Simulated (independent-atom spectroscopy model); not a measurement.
Simulated characterisation of Gd₃Ni₂

Density 8.441 g/cm³ (from a cell in the Crystallography Open Database); formula mass 589 g/mol; mass fractions Gd 80.1 %, Ni 19.9 %.

**Electron-excited X-ray lines.** Line intensities are computed for a thin foil, without absorption or detector efficiency. Only a fixed set of main lines is modelled (Kα, Kβ; from Sc Lℓ, Lη, Lα, Lβ1-4,6,15, Lγ1-3; from Gd Mα and Mβ, which are rough), and Siegbahn partners within 80 eV are merged at their weighted mean. Lines under 0.5 % are left out.

Conditions: 60 keV beam, spectrum up to 10 keV.

Peaks as energy (keV) (assignment, relative intensity): 0.743 (Ni Lℓ, 6.2), 0.760 (Ni Lη, 1.6), 0.851 (Ni Lα1,2, 83.4), 0.868 (Ni Lβ1, 22.9), 0.940 (Ni Lβ3,4, 4.4), 1.185 (Gd Mα1,2, 73.6), 1.217 (Gd Mβ, 29.3), 5.362 (Gd Lℓ, 4.1), 6.050 (Gd Lη, 1.2), 6.054 (Gd Lα1,2, 100.0), 6.687 (Gd Lβ4, 8.4), 6.713 (Gd Lβ1, 43.8), 6.832 (Gd Lβ3, 12.0), 6.867 (Gd Lβ6, 0.97), 7.102 (Gd Lβ2,15, 17.0), 7.472 (Ni Kα1,2, 67.1), 7.790 (Gd Lγ1, 7.7), 8.098 (Gd Lγ2,3, 4.9), 8.265 (Ni Kβ1,3, 9.1).

**X-ray optical constants.** Computed refractive index n = 1 − δ + iβ (Henke tables, independent atoms, no near-edge structure). The attenuation length counts photoabsorption alone, and no critical angle is given where β exceeds 0.3 δ.

| hν (eV) | δ | β | attenuation length (μm) | critical angle (°) |
| --- | --- | --- | --- | --- |
| 64.9 | 5.277e-02 | 3.850e-02 | 0.0395 | – |
| 312 | 6.872e-03 | 3.306e-03 | 0.0957 | – |
| 524.9 | 2.720e-03 | 1.013e-03 | 0.186 | – |
| 1253.6 | 4.501e-04 | 5.337e-04 | 0.147 | – |
| 1740 | 3.896e-04 | 2.123e-04 | 0.267 | – |
| 2590 | 2.045e-04 | 5.688e-05 | 0.670 | 1.16 |
| 2710 | 1.877e-04 | 4.866e-05 | 0.748 | 1.11 |
| 4510.8 | 6.800e-05 | 8.264e-06 | 2.65 | 0.668 |
| 5414.7 | 4.651e-05 | 4.338e-06 | 4.20 | 0.553 |
| 9251.7 | 1.631e-05 | 2.980e-06 | 3.58 | 0.327 |

The total electron density is 2.14 per Å³.

**Photon attenuation.** Mixture-rule values, computed from tabulated elemental coefficients (Elam et al. 2002): photoabsorption, coherent and incoherent scattering.

| hν (keV) | μ/ρ (cm²/g) | half-value layer (mm) | photo (%) | coherent (%) | incoherent (%) |
| --- | --- | --- | --- | --- | --- |
| 5 | 328.2 | 0.00250 | 98.3 | 1.7 | 0.0 |
| 5.7 | 235.0 | 0.00349 | 97.9 | 2.1 | 0.0 |
| 40 | 6.457 | 0.127 | 89.9 | 8.4 | 1.7 |
| 80 | 4.609 | 0.178 | 93.7 | 3.9 | 2.4 |
| 100 | 2.578 | 0.319 | 91.0 | 4.8 | 4.3 |
| 122.1 | 1.544 | 0.532 | 87.4 | 5.6 | 7.0 |
| 125 | 1.454 | 0.565 | 86.9 | 5.7 | 7.4 |
| 150 | 0.9249 | 0.888 | 82.3 | 6.5 | 11.3 |
| 200 | 0.4748 | 1.73 | 72.0 | 7.5 | 20.6 |
| 427 | 0.1299 | 6.32 | 34.3 | 6.5 | 59.1 |

**Photoelectron survey.** Simulated survey. Each area is atoms × Dirac-Hartree-Slater cross section × dipole angular factor (unpolarised light) × TPP-2M mean free path, with flat transmission and tabulated elemental binding energies, so there are no chemical shifts. The TPP-2M gap parameter is set to 0, which shortens the paths if the solid is an insulator. At this photon energy non-dipole terms are ignored and TPP-2M is extrapolated. Listed are full shells bound by more than 14 eV, with kinetic energy above 150 eV and area above 1 % of the strongest (a doublet is listed only if both partners pass the cuts on binding and kinetic energy, and then whole if its stronger partner passes 1 %); Auger lines and the 2s levels of N, O and F are left out, and shallow levels are bands in real solids.

Conditions: photon energy 9251.7 eV, 90° between source and analyser.

```
binding energy (eV)  assignment  relative intensity
               20.0       Gd 5p                 2.7
               36.0       Gd 5s                 1.5
              110.8       Ni 3s                 1.7
              142.6       Gd 4d                 7.2
              271.0    Gd 4p3/2                11.8
              286.0    Gd 4p1/2                 6.9
              378.6       Gd 4s                 8.3
              852.7    Ni 2p3/2                 4.1
              870.0    Ni 2p1/2                 2.2
             1008.6       Ni 2s                11.0
             1189.6    Gd 3d5/2                19.1
             1221.9    Gd 3d3/2                14.4
             1544.0    Gd 3p3/2                48.2
             1688.0    Gd 3p1/2                27.5
             1881.0       Gd 3s                29.0
             7243.0    Gd 2p3/2               100.0
             7930.0    Gd 2p1/2                42.2
             8333.0       Ni 1s                26.5
             8376.0       Gd 2s                21.7
```
